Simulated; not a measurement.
YTe (space group P-6m2)

```
YTe
1.0
    4.04493     0.00000     0.00000
   -2.02246     3.50301     0.00000
    0.00000     0.00000     3.99885
Y Te
1 1
Direct
  0.00000   0.00000   0.00000
  0.33333   0.66667   0.50000
```

The slice is a (-1 1 0 0) plane (indices of the conventional cell) through the point (0.000, 0.000, 0.000) (fractional), spanned by u = [001] and v = [110] in vectors of this cell: u (4.00 Å) and v (4.04 Å, at 90° to u). It covers one period; positions are fractions (u, v).

These are PBEsol (plane waves to 420 eV, PAW, scalar-relativistic) values and carry that method's errors. k mesh 13×13×12. Near the nuclei the fields are pseudised (PAW); where an atom keeps semicore shells as valence, they peak there. Spin-orbit coupling is left out, though Te is heavy. This structure of YTe comes from the Materials Project and wasn't matched to a measured cell, so whether it has been observed is unchecked; the measured ambient cells at hand have space group No. 225. YTe is run without spin polarisation. YTe was relaxed with its symmetry unable to fall.

Q: Sketch the valence electron density on this plane as a map.

A: 
```
|999999998866442211000000000000001122446688999999|
|999999997766442211000000000000001122446677999999|
|999999886655332211000000000000001122335566889999|
|888877665544221111111111111111111111224455667788|
|666666554422221111111111111111111111222244556666|
|444444332211111111111111221111111111111122334444|
|222222111111111111222222222222221111111111112222|
|111111111111111122222222222222222211111111111111|
|000000000011112222223333333333222222111100000000|
|000000000011112222333333333333332222111100000000|
|000000000011112222333333333333332222111100000000|
|000000000011112222333333333333332222111100000000|
|000000000011112222333333333333332222111100000000|
|000000000011112222333333333333332222111100000000|
|000000000011112222223333333333222222111100000000|
|111111111111111122222222222222222211111111111111|
|222222111111111111222222222222221111111111112222|
|444444332211111111111111221111111111111122334444|
|666666554422221111111111111111111111222244556666|
|888877665544221111111111111111111111224455667788|
|999999886655332211000000000000001122335566889999|
|999999997766442211000000000000001122446677999999|
|999999998866442211000000000000001122446688999999|
|999999998877553311000000000000001133557788999999|
```
Scale: ten equal steps from -1.10 (start of '0') to 0.57 (end of '9'), in the order '0123456789'. Values: log₁₀ of the valence density in e/Å³. The map has 24 points along u (two characters each, u = 0 at the left) and 24 along v (v = 0 in the bottom row). The scale is logarithmic, as a density can span decades between atoms and voids.
